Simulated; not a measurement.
Q: Monolayer Sn (flat square-type, P4/mmm in the vacuum cell, 1 atoms) is relaxed with DFT-r²SCAN+D4 with PAW potentials. What in-plane lattice constant results?

A: a = 2.927 Å.

Electronic character: metallic. Work function: 4.43 eV. Gap with spin–orbit coupling: none.

The layer was typed in or built on a layer type; whether it exists free-standing was not checked. It is flat by the symmetry kept. Symmetry was held in the r²SCAN+D4 relaxation; its stability against distortions is not shown here. The pairwise dispersion correction was not fitted to metals. Spin–orbit coupling is left out wherever it is not named.

Potentials: the later of the program's two PAW sets.
